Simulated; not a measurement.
KI (rock salt, Fm-3m) at seven volumes, DFT-r²SCAN with PAW potentials, scaled uniformly. One row is withheld.

```csv
V (Å³/atom),P (GPa),gap on the k-mesh (eV)
40.581,1.48,4.84
41.919,0.89,4.75
43.257,0.41,4.66
44.595,0.00,4.58
45.933,-0.34,4.51
47.271,-0.62,4.44
48.608,?,?
```

### Question
Fit the shown pressures and predict the withheld one.

### Answer
P = (3/2)B₀(x^(7/2) − x^(5/2))[1 + (3/4)(B′ − 4)(x − 1)] with x = (V₀/V)^(2/3). Least squares on the six rows gives V₀ = 44.596 Å³/atom, B₀ = 12.3 GPa, B′ = 5.06. At V = 48.608, x = 0.9442 and P = -0.85 GPa. The run itself gave -0.86 GPa.

### Question
Do the same for the gap.

### Answer
A parabola in y = ln(V/V₀) gives E_g = 4.58 + (-2.5)y + (2)y² eV; at y = 0.0861 that is 4.38 eV. The run gave 4.38 eV.

The r²SCAN relaxation kept the symmetry of its start. Scalar-relativistic: spin–orbit coupling is off unless named, which matters more the heavier the elements.

Potentials: the later of the program's two PAW sets.
